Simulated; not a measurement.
The relaxed structure here is a generated cell of ZrIr: the first start was made by placing the elements on the sites of a structure type, and the end was not matched to a known phase here, so it may be hypothetical.

One stationary structure of ZrIr. These are PBE (plane waves to 420 eV, PAW, scalar-relativistic) values and carry that method's errors.

```
CELL_PARAMETERS angstrom
      4.53048     0.00000     0.00000
     -2.26524     3.92351     0.00000
      0.00000     0.00000    13.90691
ATOMIC_POSITIONS crystal
  Ir 0.00000 0.00000 0.91144
  Ir 0.00000 0.00000 0.41144
  Ir 0.33333 0.66667 0.16948
  Ir 0.66667 0.33333 0.66948
  Ir 0.33333 0.66667 0.78369
  Ir 0.66667 0.33333 0.28369
  Zr 0.00000 0.00000 0.17005
  Zr 0.00000 0.00000 0.67005
  Zr 0.33333 0.66667 0.35169
  Zr 0.66667 0.33333 0.85169
  Zr 0.33333 0.66667 0.98996
  Zr 0.66667 0.33333 0.48996
```

Q: Determine the symmetry and give the standard cell with its independent sites.

A: Space group P6₃mc (No. 186); a = 4.5305 Å, b = 4.5305 Å, c = 13.9069 Å, α = 90.00°, β = 90.00°, γ = 120.00°

```tsv
atom	site	symmetry	x	y	z
Ir	2a	3m.	0.0000	0.0000	0.4114
Ir	2b	3m.	0.3333	0.6667	0.1695
Ir	2b	3m.	0.6667	0.3333	0.2837
Zr	2a	3m.	0.0000	0.0000	0.1700
Zr	2b	3m.	0.3333	0.6667	0.3517
Zr	2b	3m.	0.6667	0.3333	0.4900
```

Q: Give the shortest distances between elements (the closest pairs, up to four, under 3.6 Å).

A: Ir–Zr 2.50 Å; Ir–Ir 3.06 Å; Zr–Zr 3.25 Å.

```json
{
  "volume_per_atom": "20.60 Å³",
  "band_gap": "zero (metallic)",
  "Density of states at the Fermi level": "about 0.42 states/eV/atom (0.05 eV Fermi–Dirac broadening, 10×10×3 k-mesh)"
}
```

No spin polarisation in the result.

The run could not lose the symmetry of its start: the end is stationary, and may be a saddle point rather than a minimum.
